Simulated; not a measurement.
Density of states of a Hf₁₁Si₈ cell (a crystal with Hf atoms taken out, relaxed), per eV and atom, broadened by Gaussian smearing of width 0.1 eV and averaged over bins of 0.4 eV, from 8 eV under the Fermi level at most up to where the solved bands end.

All numbers below come from an electronic-structure code, DFT PBE, scalar-relativistic, plane waves, PAW.

Cutoff 420 eV; k points 4×4×5 on the computed 19-atom cell (Γ-centred); Gaussian smearing, width 0.10 eV; no spin polarisation.

```
Hf Si
1.0
    -5.67614   -0.23260    5.98987
     0.38833    6.34257   -5.79245
     0.30787   -5.95783   -5.30468
Hf Si
11 8
Direct
  0.09909 0.93079 0.14734
  0.40790 0.65405 0.80274
  0.74637 0.77781 0.35705
  0.14306 0.70859 0.40235
  0.70946 0.61328 0.69742
  0.24621 0.21068 0.58954
  0.59926 0.34406 0.30646
  0.03008 0.51573 0.93443
  0.79210 0.02098 0.76187
  0.25176 0.43854 0.29390
  0.59071 0.14319 0.94825
  0.84586 0.03077 0.15185
  0.68892 0.52914 0.02800
  0.08834 0.71738 0.70253
  0.47108 0.88766 0.32227
  0.94628 0.31419 0.40310
  0.28983 0.39765 0.97240
  0.15585 0.02905 0.84370
  0.54549 0.15794 0.57771
```

```
E − E_F (eV) total Hf 5d Si 3p Si 3s Hf 6s
       -7.85  0.189  0.038  0.032  0.089  0.024
       -7.45  0.172  0.037  0.030  0.079  0.022
       -7.05  0.306  0.079  0.050  0.139  0.031
       -6.65  0.203  0.061  0.028  0.095  0.014
       -6.25  0.174  0.050  0.024  0.087  0.009
       -5.85  0.028  0.005  0.010  0.005  0.007
       -5.45  0.137  0.027  0.064  0.006  0.036
       -5.05  0.300  0.071  0.139  0.015  0.064
       -4.65  0.351  0.097  0.165  0.017  0.060
       -4.25  0.377  0.116  0.178  0.018  0.054
       -3.85  0.433  0.143  0.206  0.021  0.051
       -3.45  0.497  0.180  0.244  0.018  0.043
       -3.05  0.582  0.233  0.282  0.017  0.036
       -2.65  0.681  0.300  0.313  0.015  0.035
       -2.25  0.706  0.363  0.280  0.012  0.032
       -1.85  0.745  0.422  0.255  0.012  0.034
       -1.45  0.733  0.473  0.189  0.015  0.032
       -1.05  0.818  0.570  0.169  0.015  0.035
       -0.65  0.714  0.514  0.127  0.014  0.029
       -0.25  0.710  0.540  0.100  0.015  0.023
        0.15  0.654  0.511  0.077  0.013  0.020
        0.55  0.592  0.457  0.073  0.012  0.018
```

The columns after the total are the largest Löwdin projections on the valence shells of the potentials, so they needn't add up, and the weight of a shell that a potential lacks goes to other orbitals. The cell has no gap on the mesh.

The relaxation stopped before its thresholds.

The k mesh is coarse. Spin-orbit coupling is left out, which matters for the bands of heavy elements.

Cost: 2 runs of about 50 core-minutes in all (earlier runs that led there not counted), on Arm Neoverse V2 (shared hosts).